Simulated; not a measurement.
Input:

Input:
```yaml
crystal:
  lattice:
    - [0.0, 2.0231677666, 2.0231677666]
    - [2.0231677666, 0.0, 2.0231677666]
    - [2.0231677666, 2.0231677666, 0.0]
  atoms:
    - { symbol: Au, position: [0.0, 0.0, 0.0] }
kpoints:
  mp_grid: { grid: [17, 17, 17] }
  band_path:
    path:
      - [[0.0, 0.0, 0.0], [0.5, 0.0, 0.5], [0.625, 0.25, 0.625]]  # Γ-X-U
      - [[0.375, 0.375, 0.75], [0.0, 0.0, 0.0], [0.5, 0.5, 0.5], [0.5, 0.25, 0.75], [0.5, 0.0, 0.5]]  # K-Γ-L-W-X
    npoints: 18
basis: { xc_grid: 2 }
hamiltonian:
  xc: lda
  pseudopotentials: { paw: { folder: ./paw }, kind: paw }
scf:
  n_extra_bands: 8
  convergence: { dr2_threshold: 0.0000000001 }
  occupations: { method: gaussian, width: 0.1 }
checkpoint: { write: metal.run }
output:
  forces: true
  stress: true
  eigenvalues: true
  cutoff_correction: 700 eV
  dos:
    e_range: [-15.0, 12.0]
    de: 0.05
    nscf_kmesh: { grid: [26, 26, 26] }
    projected: { site_lists: { cell: [Au] } }
```

Output (shortened):

```
Pseudopotential: Au, paw, valence charge 19
Functional definition: SPW92
Crystal: 1 atoms, lattice volume = 16.562 Å³
Basis set: ecut = 420 eV, 331 PW (Γ), exchange–correlation on 40×40×40 points (8 copies of the dense FFT grid, shifted against one another)
Bands: 18, of which v1, the nominal top of the filled ones, is band 10 counted from 1 (9 counted from 0)
Symmetry: 48 space group operations
Space group: Fm-3m (ITA 225), of the structure as read, at distance tolerance 2.5e-5 Å
k-points: 165 of 4913
SCF iter   1: F=—  HF=-12866.743018 eV  |F-HF|=—  |Δ(HF+E_count)|=         —  Δρ=7.80e-2  dr2=1.08e0  ethr=3.10e-3  ⟨swp⟩=4.7  Hψ=13766  notcnv=0  defer=45
preconditioner: auto → none
SCF iter   2: F=—  HF=-12866.417560 eV  |F-HF|=—  |Δ(HF+E_count)|=   3.25e-1  Δρ=2.61e-2  dr2=6.04e-2  ethr=3.10e-3  ⟨swp⟩=2.5  Hψ=5935  notcnv=0  defer=608
SCF iter   3: F=—  HF=-12866.390970 eV  |F-HF|=—  |Δ(HF+E_count)|=   2.66e-2  Δρ=8.62e-3  dr2=5.28e-3  ethr=3.18e-4  ⟨swp⟩=2.8  Hψ=5167  notcnv=0  defer=610
SCF iter   4: F=—  HF=-12866.388107 eV  |F-HF|=—  |Δ(HF+E_count)|=   2.86e-3  Δρ=6.90e-4  dr2=3.53e-5  ethr=2.78e-5  ⟨swp⟩=2.3  Hψ=3908  notcnv=0  defer=610
SCF iter   5: F=—  HF=-12866.388083 eV  |F-HF|=—  |Δ(HF+E_count)|=   2.40e-5  Δρ=3.36e-5  dr2=6.63e-8  ethr=1.86e-7  ⟨swp⟩=2.0  Hψ=3460  notcnv=0  defer=610
SCF iter   6: F=—  HF=-12866.388090 eV  |F-HF|=—  |Δ(HF+E_count)|=   6.50e-6  Δρ=5.19e-6  dr2=2.27e-9  ethr=3.49e-10  ⟨swp⟩=2.6  Hψ=3894  notcnv=0  defer=610
SCF iter   7: F=-12866.388090 eV  HF=-12866.388090 eV  |F-HF|=9.09e-12  |Δ(HF+E_count)|=  1.67e-10  Δρ=2.97e-7  dr2=2.99e-12  ethr=1.00e-12  ⟨swp⟩=9.1  Hψ=13145  notcnv=0
SCF 1 converged in 7 iterations: F = -12866.388090 eV  dr2 = 2.99e-12
NSCF: frozen V_eff on 110 k-points
NSCF: frozen V_eff on 511 k-points
SCF converged after 7 iterations
Free energy (F): -12866.388090 eV
Harris-Foulkes:  -12866.388090 eV  (|F-HF|=9.09e-12)
Internal energy: -12866.386213 eV  (E = F + TS)
E sigma→0 (E₀):  -12866.387152 eV
Entropy (-TS):   -0.001876 eV (-1.876 meV/atom)
Estimated correction to a cutoff of 700 eV: -0.001163 eV
Fermi energy:    21.110781 eV
--- Per-component energies (eV) ---
  E_band       = -203.176692
  E_kinetic    = 578.699551
  E_local      = -1663.448705  (includes V_loc(G=0)·N_el)
  E_nonlocal   = 105.339656
  E_hartree    = 719.871641
  E_xc         = -214.504425
  E_vxc        = -261.767348  (∫ρ·V_xc dr)
  E_paw        = -9447.813381  (= ΣΔE_a)
  E_vpaw       = -401.744654  (= ΣTr[D̂ρ^β])
  E_aug_tail   = 0.001559  (compensation charges beyond the density's cutoff)
  E_ewald      = -2945.054856
  E_core_change = 0.522746  (= ΣΔE_core)
  E_smearing   = -0.001876  (= −TS)
  E_closure    = 0.000000  (closes the sum)
  Σ components = -12866.388090   (vs F -12866.388090, Δ=0.00e0)
  [band-id]    e_kinetic+e_local+e_nonlocal+2·e_hartree+e_vxc+e_vpaw+e_augmentation_tail = -203.176659   (vs E_band -203.176692, Δ=3.36e-5)
--- Forces (eV/Å), atoms counted from 1 ---
  atom   1  Au     0.00000000     0.00000000     0.00000000
  max |Σ_I F_I| component: 0.0 eV/Å
--- Stress (GPa, compression-positive) ---
       -0.000812       0.000000       0.000000
        0.000000      -0.000812       0.000000
        0.000000       0.000000      -0.000812
  P = ⅓ Tr σ = -0.0008 GPa (-0.008 kbar)
--- Band table (eV; the first three rows and the last of 165) ---
  k-point 0: bands = ["-84.8080", "-35.9274", "-35.9274", "-35.9274", "10.7192", "16.1343", "16.1343", "16.1343", "17.7539", "17.7539", "35.4303", "39.5207", "39.5207", "39.5207", "44.6270", "49.3133", "49.3133", "49.3133"]
  k-point 1: bands = ["-84.8075", "-35.9358", "-35.9287", "-35.9287", "10.8438", "16.0918", "16.1785", "16.1785", "17.7333", "17.7333", "35.5839", "38.7527", "39.6749", "39.6749", "45.3010", "47.8618", "48.5910", "48.5910"]
  k-point 2: bands = ["-84.8062", "-35.9599", "-35.9323", "-35.9323", "11.2062", "15.9862", "16.2916", "16.2916", "17.6937", "17.6937", "35.9321", "37.1827", "40.1103", "40.1103", "44.8556", "47.1189", "47.1189", "48.0070"]
  k-point 164: bands = ["-84.7899", "-36.0995", "-36.0846", "-36.0214", "14.7958", "15.4486", "15.7927", "17.6076", "19.3213", "25.3420", "27.2288", "27.7801", "30.8180", "43.3907", "43.5171", "45.9802", "49.0612", "52.5399"]
```

Cost: roughly 7 core-seconds on shared cores.

The cell was relaxed with LDA under the symmetry of its start; phonons on a q-mesh show no instability. Scalar-relativistic: spin–orbit coupling is off unless named, which matters more the heavier the elements.

Potentials: the earlier of the program's two PAW sets. The files were generated under PBE; for other functionals the program regenerates the frozen cores, and for LDA and PBEsol the local potential too.

The program is a plane-wave DFT code.
